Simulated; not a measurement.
CdO:
```
CELL_PARAMETERS angstrom
      0.00000     2.35282     2.35282
      2.35282     0.00000     2.35282
      2.35282     2.35282     0.00000
ATOMIC_POSITIONS crystal
  Cd 0.00000 0.00000 0.00000
  O  0.50000 0.50000 0.50000
```

Relaxed with HSE06. Special points in fractions of this cell's reciprocal vectors: Γ (0.000, 0.000, 0.000); X (0.500, 0.000, 0.500); U (0.625, 0.250, 0.625); K (0.375, 0.375, 0.750); L (0.500, 0.500, 0.500); W (0.500, 0.250, 0.750).

Question: List the energies of the highest valence bands at these points for HSE06 in a plane-wave PAW code.

Answer: In eV from the valence-band maximum; about four levels at or below it (degenerate sets whole) and no conduction bands, none deeper than 8.9 eV; … stands for higher levels left out; points with the same levels are listed once.

```json
[
 {"k": "Γ", "below": "-7.28 -7.28 -1.37 -1.37 -1.37", "above": "…"},
 {"k": "X", "below": "-6.55 -4.54 -2.43 -2.43", "above": "…"},
 {"k": "U", "below": "-6.84 -3.62 -3.02 -1.35", "above": "…"},
 {"k": "L", "below": "-6.99 -6.99 -4.10 0.00 0.00", "above": "…"},
 {"k": "W", "below": "-6.67 -3.19 -3.19 -1.92", "above": "…"}
]
```

Space group Fm-3m (rock salt). The HSE06 relaxation kept the symmetry of its start. The hybrid was solved on an 8×8×8 mesh and along the path; its band edges are the extreme levels among these. Spin–orbit coupling is left out wherever it is not named.

Potentials: the later of the program's two PAW sets.
